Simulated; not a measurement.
Input file for the program:

Input:
```yaml
crystal:
  lattice:
    - [6.1263708498, 0.0, 0.0]
    - [0.0, 3.9138469199, 0.0]
    - [0.0, 0.0, 6.3271440948]
  atoms:
    - { symbol: Sn, position: [0.8109924755, 0.75, 0.5944523988] }
    - { symbol: Sn, position: [0.1890075245, 0.25, 0.4055476012] }
    - { symbol: Sn, position: [0.6890075245, 0.25, 0.0944523988] }
    - { symbol: Sn, position: [0.3109924755, 0.75, 0.9055476012] }
    - { symbol: Pd, position: [0.9888120097, 0.75, 0.1858095337] }
    - { symbol: Pd, position: [0.0111879903, 0.25, 0.8141904663] }
    - { symbol: Pd, position: [0.5111879903, 0.25, 0.6858095337] }
    - { symbol: Pd, position: [0.4888120097, 0.75, 0.3141904663] }
kpoints:
  mp_grid: { grid: [7, 11, 7] }
basis: { xc_grid: 2 }
hamiltonian:
  xc: pbesol
  pseudopotentials: { kind: paw }
scf:
  occupations: { method: gaussian, width: 0.1 }
relax:
  f_tol: 0.002
  max_steps: 60
  cell: { stress_tol: 0.015 }
output: { eigenvalues: true }
```

Output (shortened):

```
Pseudopotential: Sn, paw, valence charge 14
Pseudopotential: Pd, paw, valence charge 18
Functional definition: PBEsol
Crystal: 8 atoms, lattice volume = 151.710 Å³
Basis set: ecut = 420 eV, 2985 PW (Γ), exchange–correlation on 90×54×90 points (8 copies of the dense FFT grid, shifted against one another)
Bands: 77, of which v1, the nominal top of the filled ones, is band 64 counted from 1 (63 counted from 0)
Symmetry: 8 space group operations
Space group: Pnma (ITA 62), of the structure as read, at distance tolerance 5.3e-5 Å
k-points: 96 of 539
SCF 1 converged in 7 iterations: F = -51430.234574 eV  dr2 = 3.20e-8
relax step   1: F+E_penalty+E_count = -51430.23457397 eV  Δ(F+E_penalty+E_count) = +0.000e0 eV  max|allowed force component| = 1.911e-2 eV/Å  Δτ_max = 0.0000 Å  P = +0.032 GPa  Ω = 151.710 Å³  (7 SCF iters, dr2 threshold 1.00e-7 eV, accepted)
Crystal: 8 atoms, lattice volume = 151.755 Å³
Basis set: ecut = 420 eV, 2973 PW (Γ), exchange–correlation on 90×54×90 points (8 copies of the dense FFT grid, shifted against one another)
SCF 2 converged in 6 iterations: F = -51430.234928 eV  dr2 = 2.13e-9
relax step   2: F+E_penalty+E_count = -51430.23492773 eV  Δ(F+E_penalty+E_count) = -3.538e-4 eV  max|allowed force component| = 1.924e-2 eV/Å  Δτ_max = 0.0035 Å  P = -0.016 GPa  Ω = 151.755 Å³  energy of the carried Pulay correction = -2.161e-5 eV  (6 SCF …
Crystal: 8 atoms, lattice volume = 151.845 Å³
Basis set: ecut = 420 eV, 2981 PW (Γ), exchange–correlation on 90×54×90 points (8 copies of the dense FFT grid, shifted against one another)
SCF 3 converged in 6 iterations: F = -51430.235026 eV  dr2 = 1.32e-9
relax step   3: F+E_penalty+E_count = -51430.23502577 eV  Δ(F+E_penalty+E_count) = -9.804e-5 eV  max|allowed force component| = 1.168e-2 eV/Å  Δτ_max = 0.0042 Å  P = -0.056 GPa  Ω = 151.845 Å³  energy of the carried Pulay correction = -6.477e-5 eV  (6 SCF …
Crystal: 8 atoms, lattice volume = 151.521 Å³
Basis set: ecut = 420 eV, 2969 PW (Γ), exchange–correlation on 90×54×90 points (8 copies of the dense FFT grid, shifted against one another)
SCF 4 converged in 6 iterations: F = -51430.235061 eV  dr2 = 1.92e-9
relax step   4: F+E_penalty+E_count = -51430.23506143 eV  Δ(F+E_penalty+E_count) = -3.566e-5 eV  max|allowed force component| = 7.500e-3 eV/Å  Δτ_max = 0.0030 Å  P = +0.208 GPa  Ω = 151.521 Å³  energy of the carried Pulay correction = +9.147e-5 eV  (6 SCF …
Crystal: 8 atoms, lattice volume = 151.753 Å³
SCF 5 converged in 9 iterations: F = -51430.235156 eV  dr2 = 8.38e-13
relax step   5: F+E_penalty+E_count = -51430.23515554 eV  Δ(F+E_penalty+E_count) = -1.298e-4 eV  max|allowed force component| = 2.068e-3 eV/Å  Δτ_max = 0.0013 Å  P = +0.009 GPa  Ω = 151.753 Å³  energy of the carried Pulay correction = -2.043e-5 eV  (9 SCF iters, accepted)
Crystal: 8 atoms, lattice volume = 151.766 Å³
SCF 6 converged in 6 iterations: F = -51430.235152 eV  dr2 = 3.46e-12
relax step   6: F+E_penalty+E_count = -51430.23515249 eV  Δ(F+E_penalty+E_count) = +3.045e-6 eV  max|allowed force component| = 1.316e-4 eV/Å  Δτ_max = 0.0002 Å  P = +0.000 GPa  Ω = 151.766 Å³  energy of the carried Pulay correction = -2.670e-5 eV  (6 SCF …
Crystal: 8 atoms, lattice volume = 151.766 Å³
SCF 7 converged in 8 iterations: F = -51430.235204 eV  dr2 = 4.19e-16
relax step   7: F+E_penalty+E_count = -51430.23520416 eV  Δ(F+E_penalty+E_count) = -5.167e-5 eV  max|allowed force component| = 1.528e-4 eV/Å  Δτ_max = 0.0000 Å  P = +0.000 GPa  Ω = 151.766 Å³  stress off target by 2.70e-3 GPa  SCF on the basis re-selected at …
SCF converged after 8 iterations
Stability not checked: this state was not tested for a lower state beside it, because too few of the mixer's solves of this state at the end of the SCF gave a …
Free energy (F): -51430.235204 eV
Harris-Foulkes:  -51430.235204 eV  (|F-HF|=7.28e-12)
Internal energy: -51430.225958 eV  (E = F + TS)
E sigma→0 (E₀):  -51430.230581 eV
Entropy (-TS):   -0.009247 eV (-1.156 meV/atom)
Fermi energy:    15.911068 eV
--- Per-component energies (eV) ---
  E_band       = -947.495846
  E_kinetic    = 2814.794540
  E_local      = -11468.168199  (includes V_loc(G=0)·N_el)
  E_nonlocal   = 756.946336
  E_hartree    = 5470.836059
  E_xc         = -2190.758025
  E_vxc        = -1237.373791  (∫ρ·V_xc dr)
  E_paw        = -31011.164662  (= ΣΔE_a)
  E_vpaw       = -2755.367638  (= ΣTr[D̂ρ^β])
  E_aug_tail   = 0.000789  (compensation charges beyond the density's cutoff)
  E_ewald      = -15805.062252
  E_core_change = 2.349455  (= ΣΔE_core)
  E_smearing   = -0.009247  (= −TS)
  E_closure    = 0.000000  (closes the sum)
  Σ components = -51430.235204   (vs F -51430.235204, Δ=0.00e0)
--- Forces (eV/Å), atoms counted from 1 ---
  atom   1  Sn     0.00004255     0.00000000     0.00015280
  atom   2  Sn    -0.00004255     0.00000000    -0.00015280
  atom   3  Sn    -0.00004255     0.00000000     0.00015280
  atom   4  Sn     0.00004255     0.00000000    -0.00015280
  atom   5  Pd     0.00000327     0.00000000     0.00004802
  atom   6  Pd    -0.00000327     0.00000000    -0.00004802
  atom   7  Pd    -0.00000327     0.00000000     0.00004802
  atom   8  Pd     0.00000327     0.00000000    -0.00004802
  max |Σ_I F_I| component: 2.60e-18 eV/Å
--- Stress (GPa, compression-positive) ---
       -0.001329       0.000000       0.000000
        0.000000       0.002702       0.000000
        0.000000       0.000000      -0.000844
  P = ⅓ Tr σ = 0.0002 GPa (0.002 kbar)
--- Band table (eV; the first three rows and the last of 96) ---
  k-point 0: bands = ["-69.0085", "-69.0058", "-69.0047", "-69.0020", "-34.8094", "-34.8072", "-34.7961", "-34.7922", "-34.7918", "-34.7736", "-34.7734", "-34.7692", "-34.7685", "-34.7458", "-34.7442", "-34.7375", "-5.6446", "-5.6266", "-5.6126", "-5.6115", …
  k-point 1: bands = ["-69.0084", "-69.0061", "-69.0043", "-69.0021", "-34.8093", "-34.8073", "-34.7960", "-34.7924", "-34.7912", "-34.7760", "-34.7731", "-34.7694", "-34.7660", "-34.7477", "-34.7428", "-34.7377", "-5.6434", "-5.6272", "-5.6121", "-5.6108", …
  k-point 2: bands = ["-69.0082", "-69.0067", "-69.0037", "-69.0023", "-34.8090", "-34.8077", "-34.7955", "-34.7930", "-34.7894", "-34.7799", "-34.7725", "-34.7699", "-34.7619", "-34.7506", "-34.7412", "-34.7382", "-5.6402", "-5.6290", "-5.6110", "-5.6097", …
  k-point 95: bands = ["-69.0056", "-69.0055", "-69.0048", "-69.0047", "-34.8023", "-34.8022", "-34.7995", "-34.7995", "-34.7831", "-34.7827", "-34.7768", "-34.7766", "-34.7508", "-34.7504", "-34.7474", "-34.7470", "-5.6258", "-5.6254", "-5.6161", "-5.6155", …
--- Relaxed structure (6 steps of the walk, 5 accepted, 1 SCFs on fresh bases) ---
  F+E_penalty+E_count = -51430.23520416 eV   max|allowed force component| = 1.528e-4 eV/Å   (the final SCF, on the basis selected at the relaxed cell)
  cell:  # Å, volume = 151.7656 Å³
    - [6.0971460369274775, 0.0, 0.0]
    - [0.0, 3.930024286261428, 0.0]
    - [0.0, 0.0, 6.333613873703445]
  atoms:
    - { symbol: Sn, position: [0.8112222387793212, 0.7500000000000002, 0.5949437747379909] }
    - { symbol: Sn, position: [0.18877776122067866, 0.25000000000000006, 0.4050562252620092] }
    - { symbol: Sn, position: [0.6887777612206787, 0.25000000000000006, 0.0949437747379909] }
    - { symbol: Sn, position: [0.31122223877932137, 0.7500000000000002, 0.9050562252620092] }
    - { symbol: Pd, position: [0.9887502880282731, 0.7500000000000002, 0.1864917109526583] }
    - { symbol: Pd, position: [0.011249711971726934, 0.25000000000000006, 0.8135082890473416] }
    - { symbol: Pd, position: [0.511249711971727, 0.25000000000000006, 0.6864917109526585] }
    - { symbol: Pd, position: [0.488750288028273, 0.7500000000000002, 0.31350828904734174] }
```

Cost: about 4 core-minutes (a rough figure) on shared cores.

The workflow started from a Materials Project entry (that database holds measured and hypothetical structures alike); the Crystallography Open Database files this formula in space group No. 62, but the cells were not matched. Whether it is the stable phase at ambient conditions was not checked. The cell was relaxed with PBEsol under the symmetry of its start; its stability against distortions is not shown here. No spin polarisation was allowed. Scalar-relativistic: spin–orbit coupling is off unless named, which matters more the heavier the elements.

Potentials: the later of the program's two PAW sets.

The program is a plane-wave DFT code.
